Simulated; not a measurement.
Question: Each is relaxed and computed with DFT-PBEsol with PAW potentials. Which is the only metal?
A) B4C, R-3m (B on 18h, B on 18h, C on 6c, C on 3b)
B) SiC, P6_422 (Si on 3c, C on 3d)
C) WC, rock salt
D) WO3, P-42_1m (W on 4e, O on 4e, O on 8f)

Answer: C, WC, rock salt. WC: metal; B4C: gap 1.46 eV (indirect); WO3: gap 1.17 eV; SiC: gap 0.77 eV (indirect). Typed or built starts, not in the databases checked: SiC, P6_422 (Si on 3c, C on 3d). Not the usual ambient phase: WC, rock salt; SiC, P6_422 (Si on 3c, C on 3d). Standing as an ambient phase not checked: B4C, R-3m (B on 18h, B on 18h, C on 6c, C on 3b); WO3, P-42_1m (W on 4e, O on 4e, O on 8f). All cells were relaxed under the symmetry of their starts (and spin orders); stability against distortions was not tested throughout. Rows with no word on spin ran without spin polarisation. Spin–orbit coupling is left out wherever it is not named.

Potentials: the later of the program's two PAW sets.
